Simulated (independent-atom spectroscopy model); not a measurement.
## Angle-resolved photoemission from 9.7 nm CaF₂ on Al₂O₃

Simulated: angle-resolved photoelectron peak ratio of a uniform film on a substrate, with effective attenuation lengths from TPP-2M inelastic mean free paths (nominal band gaps) corrected for elastic scattering by the single-scattering albedo, Dirac-Hartree-Slater cross sections, magic-angle geometry in the dipole approximation. Angles are from the surface normal. Film CaF₂ (3.03 g/cm³) on Al₂O₃ (3.95 g/cm³), photon energy 1486.7 eV, peaks F 1s (film) and O 1s (substrate).

Attenuation lengths: 2.12 nm for the film peak in the film, 2.46 nm for the substrate peak in the film and 2.06 nm in the substrate.

The ratio is R = R∞·[1 − exp(−d/(L_f cos θ))]/exp(−d/(L_s cos θ)), with L_f and L_s the first two lengths and R∞ = 1.045 the ratio of the bulk signals, which holds the third.

| emission angle (°) | film/substrate ratio |
| --- | --- |
| 0 | 53.2 |
| 10 | 56.6 |
| 20 | 68.7 |
| 30 | 98.3 |
| 40 | 179 |
| 45 | 274 |
